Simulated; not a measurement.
# How far is this Mg₂Ti₂O₃ from the hull?

Computed with an electronic-structure code, DFT PBE, scalar-relativistic, plane waves, PAW. All cells share a 420 eV cutoff and Γ-centred k meshes spaced about 0.3 Å⁻¹ or finer (0.25 for metals, 2π included). No spin polarisation.

The zero of energy is the elements' standard structures at the same level (O₂ as a molecule); no fitted shifts are applied.

All energies are static (0 K, no zero-point motion). A magnetic state wasn't ruled out in cells without spin, among them Mg2Ti2O3 R-3m.

The competitors are the elements and 33 reference phases of this chemical system (from databases or known types, among them Mg2Ti, Mg2Ti7O15, Mg2TiO4, Mg3Ti, Mg3Ti9O20, Mg5Ti13O30, Mg7Ti, MgO), relaxed at the same level; some compounds that the part of the Crystallography Open Database at hand lists (Ti9O17) aren't among them, so the margin is a lower bound.

The candidate was reached from: a cell proposed by chemical analogy.

```
Mg Ti O
1.0
     1.47137    0.84950   10.02952
    -1.47137    0.84950   10.02952
     0.00000   -1.69899   10.02952
Mg Ti O
2 2 3
Direct
  0.62553 0.62553 0.62553
  0.37447 0.37447 0.37447
  0.87106 0.87106 0.87106
  0.12894 0.12894 0.12894
  0.25190 0.25190 0.25190
  0.74810 0.74810 0.74810
  0.00000 0.00000 0.00000
```

Question: Into what would it decompose?

Answer: Its formation energy is -2.225 eV/atom. The lowest competing mixture at this composition is this:

```tsv
phase	space group	source	share of atoms	ΔE_f (eV/atom)
MgO	Fm-3m (No. 225)	Materials Project	0.5714	-2.685
Ti2O	P-3m1 (No. 164)	COD	0.4286	-1.801
```

The mixture lies at -2.306 eV/atom, and the candidate lies at least 81 meV/atom above it. The candidate matches no cell in the subsets of the Crystallography Open Database and the Materials Project at hand. Phonons aren't part of this comparison.
